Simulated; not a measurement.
The relaxed structure here is a generated cell of BeS: the first start was made by placing the elements on the sites of a structure type, and the end was not matched to a known phase here, so it may be hypothetical.

One stationary structure of BeS. Space group Cmmm (No. 65). The numbers are results of PBE (plane waves to 420 eV, PAW, scalar-relativistic), not measurements.

Space group Cmmm (No. 65); a = 6.4869 Å, b = 6.6699 Å, c = 2.9247 Å, α = 90.00°, β = 90.00°, γ = 90.00°

```tsv
atom	site	symmetry	x	y	z
Be	4j	m2m	0.5000	0.3505	0.5000
S	4g	2mm	0.2201	0.0000	0.0000
```
(The calculation used a cell of 4 atoms; values per cell refer to that cell.)

For BeS, the volume per atom comes out as 15.82 Å³ and the band gap comes out as no gap (metallic). The density of states at the Fermi level is about 0.42 states/eV/atom (0.05 eV Fermi–Dirac broadening, 10×10×16 k-mesh) and the shortest distances comes out as Be–Be 1.99 Å; Be–S 2.27 Å; S–S 2.86 Å. The k-mesh is 10×10×16.

Band energies at high-symmetry points (eV from the Fermi level; labels of this space group; no spin-orbit coupling), from −5 eV up to 2.5 eV:

```
point                            energies
-----  ----------------------------------
Γ        -3.65 -2.05 -1.47 0.03 0.12 0.74
Y             -1.95 -1.34 -1.04 0.39 1.05
C0            -1.95 -1.36 -1.04 0.39 1.06
Σ0            -1.95 -1.36 -1.04 0.39 1.06
Z      -4.48 -3.09 -2.61 -0.23 -0.09 1.07
A0                  -0.67 -0.31 0.16 0.32
E0                  -0.67 -0.31 0.16 0.32
T                   -0.67 -0.31 0.17 0.31
```

No spin polarisation in the result.

The run could not lose the symmetry of its start: the end is stationary, and may be a saddle point rather than a minimum.
